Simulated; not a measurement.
# Ca4RuN4, one structure, two calculations

Cell: a Materials Project structure (computed, not necessarily an observed phase), taken as it stands.

Space group P-1 (No. 2); a = 6.0524, b = 6.0730, c = 8.6364 Å, α = 87.60°, β = 70.23°, γ = 69.38°.

| site | Wyckoff | site symmetry | x | y | z |
| --- | --- | --- | --- | --- | --- |
| Ca1 | 2i | 1 | 0.7349 | 0.7832 | 0.8455 |
| Ca3 | 2i | 1 | 0.1914 | 0.7274 | 0.0188 |
| Ca5 | 2i | 1 | 0.0595 | 0.7339 | 0.4312 |
| Ca7 | 2i | 1 | 0.5719 | 0.2096 | 0.3793 |
| Ru | 2i | 1 | 0.6147 | 0.7009 | 0.2432 |
| N11 | 2i | 1 | 0.3016 | 0.9821 | 0.3832 |
| N13 | 2i | 1 | 0.7314 | 0.9448 | 0.1099 |
| N15 | 2i | 1 | 0.4192 | 0.5212 | 0.2024 |
| N17 | 2i | 1 | 0.1715 | 0.5037 | 0.6616 |

One atom of each set is listed.

First run. Method: Kohn–Sham DFT, PBE, plane waves and PAW, scalar-relativistic, collinear spin, 420 eV cutoff, Γ-centred 6×6×4 k-points, Fermi–Dirac smearing 0.05 eV. Start moments as typed (μB): 2 on each Ru, none on the rest.

```json
{"site": "Ca1", "V_zz (10²¹ V/m²)": "-2.22", "η": "0.33"}
{"site": "Ca3", "V_zz (10²¹ V/m²)": "-4.69", "η": "0.98"}
{"site": "Ca5", "V_zz (10²¹ V/m²)": "5.59", "η": "0.76"}
{"site": "Ca7", "V_zz (10²¹ V/m²)": "3.63", "η": "0.52"}
{"site": "Ru", "V_zz (10²¹ V/m²)": "18.56", "η": "0.27"}
{"site": "N11", "V_zz (10²¹ V/m²)": "4.53", "η": "0.65"}
{"site": "N13", "V_zz (10²¹ V/m²)": "-3.74", "η": "0.34"}
{"site": "N15", "V_zz (10²¹ V/m²)": "-3.82", "η": "0.89"}
{"site": "N17", "V_zz (10²¹ V/m²)": "1.19", "η": "0.89"}
```

Second run. The same atoms and settings, except that the functional is r2SCAN and the cutoff is 500 eV.

(1) What does the second run give?

## Answers

(1) 

```tsv
site	V_zz	η	change of V_zz
Ca1	-2.24	0.44	-0.02
Ca3	-5.00	0.98	-0.31
Ca5	5.81	0.77	+0.22
Ca7	3.86	0.46	+0.23
Ru	21.0	0.26	+2.44
N11	4.87	0.68	+0.34
N13	-4.17	0.32	-0.43
N15	-4.36	0.84	-0.54
N17	1.37	0.69	+0.18
```

The largest change of V_zz is on Ru, from 18.56 to 21.0. In per cent, |V_zz| changes by +1 to +7 on Ca, +13 on Ru, +8 to +14 on N (all sites that start above 2). Where |V_zz| stays above 0.1, η moves most on N17, from 0.89 to 0.69.

The run finds no gap above 0.1 eV (a metal, or nearly one), so the gradients can move by 10 % or more with the k-mesh. Without spin–orbit coupling (the program notes it for Ru) the gradients can shift by some per cent, and by up to a factor of two, as the program warns. With these PAW files V_zz is typically within 2 to 3 % of all-electron values, but misses above 10 % occur on Ru. Semilocal functionals make gaps too small and can close them, so the real compound need not be a metal. The start moments die out, and the run ends without spin.
For the first run: The largest force is 0.3 eV/Å, so the atoms aren't at the calculated equilibrium and relaxing them would move these values.
For the second run: The largest force is 0.6 eV/Å, so the atoms aren't at the calculated equilibrium and relaxing them would move these values. The program didn't check the stability of this electronic state in full, so a lower one may lie near.

Time and hardware: of two timed runs behind this (inputs of 18 atoms), the shorter took 6.5 min of wall time and the longer 13 min, on 2 threads of Arm Neoverse V2. Launch command: `dft run input.yaml --threads 2 --pin off --max-ram 5120MiB --backend cpu --events-out ev --progress --plain --runs-dir out`. The hosts were shared, so the times are rough. The program was a development build.
